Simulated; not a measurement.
The relaxation started from an entry of Materials Project.

The end point of a relaxation of Y2CdGe2. Space group P4/mbm (No. 127). All values below come from r2SCAN (plane waves to 500 eV, PAW, scalar-relativistic).

```cif
data_Cd2Ge4Y4
_chemical_formula_sum 'Y4 Cd2 Ge4'
_space_group_name_H-M_alt 'P4/mbm'
_space_group_IT_number 127
_space_group_name_Hall '-P 4 2ab'
_cell_length_a 7.29844
_cell_length_b 7.29844
_cell_length_c 4.19700
_cell_angle_alpha 90.000
_cell_angle_beta 90.000
_cell_angle_gamma 90.000
loop_
_atom_site_label
_atom_site_type_symbol
_atom_site_symmetry_multiplicity
_atom_site_Wyckoff_symbol
_atom_site_fract_x
_atom_site_fract_y
_atom_site_fract_z
_atom_site_occupancy
Y1 Y 4 h 0.17888 0.32112 0.50000 1
Cd1 Cd 2 a 0.00000 0.00000 0.00000 1
Ge1 Ge 4 g 0.37906 0.12094 0.00000 1
```

| Quantity | Result |
|---|---|
| Volume per atom | 22.36 Å³ |
| Band gap | zero (metallic) |
| Density of states at the Fermi level | about 0.34 states/eV/atom (0.05 eV Fermi–Dirac broadening, 7×7×11 k-mesh) |
| Shortest distances | Ge–Ge 2.50 Å; Cd–Ge 2.90 Å; Ge–Y 2.94 Å; Cd–Y 3.41 Å |
| k-mesh | 7×7×11 |

Band energies at high-symmetry points (eV from the Fermi level; labels of this space group; no spin-orbit coupling), from −5 eV up to 3.2 eV:

| point | energies |
|---|---|
| Γ | -4.80 -3.80 -3.80 -3.37 -2.65 -1.13 -0.73 -0.45 -0.45 -0.21 0.01 0.01 0.27 0.50 1.49 1.85 2.38 2.38 2.88 |
| X | -3.02 -3.02 -2.08 -2.08 -1.62 -1.62 -0.70 -0.70 -0.58 -0.58 -0.22 -0.22 1.92 1.92 2.08 2.08 2.66 2.66 2.89 2.89 |
| M | -4.35 -4.35 -3.38 -3.38 -1.97 -1.97 -1.95 -1.95 -0.99 -0.99 -0.90 -0.90 -0.08 -0.08 2.13 2.13 2.41 2.41 2.49 2.49 2.61 2.61 |
| Z | -4.35 -3.08 -3.08 -2.77 -2.39 -2.39 -2.14 -1.35 -0.93 0.91 1.13 1.13 1.35 1.37 1.58 1.58 1.63 2.92 3.13 3.13 |
| R | -4.47 -4.47 -4.24 -4.24 -2.83 -2.83 -2.12 -2.12 -1.50 -1.50 -1.40 -1.40 1.15 1.15 1.56 1.56 1.87 1.87 2.12 2.12 |
| A | -3.86 -3.86 -3.26 -3.26 -3.15 -3.15 -2.77 -2.77 -2.33 -2.33 -1.44 -1.44 0.78 0.78 1.67 1.67 1.92 1.92 2.09 2.09 |

No spin polarisation in the result.

The run could not lose the symmetry of its start; a randomly shaken copy of 10 atoms returns to this structure.
